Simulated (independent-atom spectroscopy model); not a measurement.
Simulated survey. Each area is atoms × Dirac-Hartree-Slater cross section × dipole angular factor (unpolarised light) × TPP-2M mean free path, with flat transmission and tabulated elemental binding energies, so there are no chemical shifts. The TPP-2M gap parameter is set to 0, which shortens the paths if the solid is an insulator. At this photon energy non-dipole terms are ignored and TPP-2M is extrapolated. Listed are full shells bound by more than 14 eV, with kinetic energy above 150 eV and area above 1 % of the strongest (a doublet is listed only if both partners pass the cuts on binding and kinetic energy, and then whole if its stronger partner passes 1 %); Auger lines and the 2s levels of N, O and F are left out, and shallow levels are bands in real solids. Conditions: photon energy 2984.3 eV, 54.7° between source and analyser; density 2.285 g/cm³.

Task: Which composition gives this spectrum?

```tsv
binding energy (eV)	relative intensity
72.6	1.1
99.2	3.4
99.8	1.8
117.8	3.0
149.7	11.9
346.2	3.9
349.7	2.0
438.4	5.9
532.0	62.9
1559.0	30.8
1839.0	100.0
```

In this model the signal per atom, relative to the largest, is 0.925 for the peak at 1559.0, 1.00 for the peak at 1839.0, 0.355 for the peak at 438.4, 0.236 for the peak at 532.0.

A. CaAl₂Si₂O₈
B. Ca₂Al₂SiO₇
C. CaAl₂SiO₆
D. CaAl₂Si₆O₁₆

Result: D. Assignments: 72.6 Al 2p, 99.2 Si 2p3/2, 99.8 Si 2p1/2, 117.8 Al 2s, 149.7 Si 2s, 346.2 Ca 2p3/2, 349.7 Ca 2p1/2, 438.4 Ca 2s, 532.0 O 1s, 1559.0 Al 1s, 1839.0 Si 1s. Intensity over signal per atom gives Al 30.8/0.925 ≈ 33, Si 100.0/1.00 ≈ 100, Ca 5.9/0.355 ≈ 17, O 62.9/0.236 ≈ 270, in the ratio 2 : 6 : 1 : 16.
